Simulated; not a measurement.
PbSe (CsCl type, Pm-3m) at seven volumes, r²SCAN (plane waves, PAW), scaled uniformly. One row is withheld.

| V (Å³/atom) | P (GPa) |
|---|---|
| 24.341 | 5.76 |
| 25.144 | 3.70 |
| 25.946 | ? |
| 26.749 | 0.00 |
| 27.551 | -1.55 |
| 28.354 | -2.86 |
| 29.156 | -3.94 |

Question: Fit the shown pressures and predict the withheld one.

Answer: P = (3/2)B₀(x^(7/2) − x^(5/2))[1 + (3/4)(B′ − 4)(x − 1)] with x = (V₀/V)^(2/3). Least squares on the six rows gives V₀ = 26.748 Å³/atom, B₀ = 53.1 GPa, B′ = 3.17. At V = 25.946, x = 1.0205 and P = 1.70 GPa. The run itself gave 1.77 GPa.

The workflow started from a Materials Project entry (that database holds measured and hypothetical structures alike); the Crystallography Open Database copy checked does not list it. It is not the phase usual at ambient conditions (space group No. 225). Symmetry was held in the r²SCAN relaxation; whether a distortion lowers the energy is not shown. Spin–orbit coupling is left out wherever it is not named.

Potentials: the later of the program's two PAW sets.
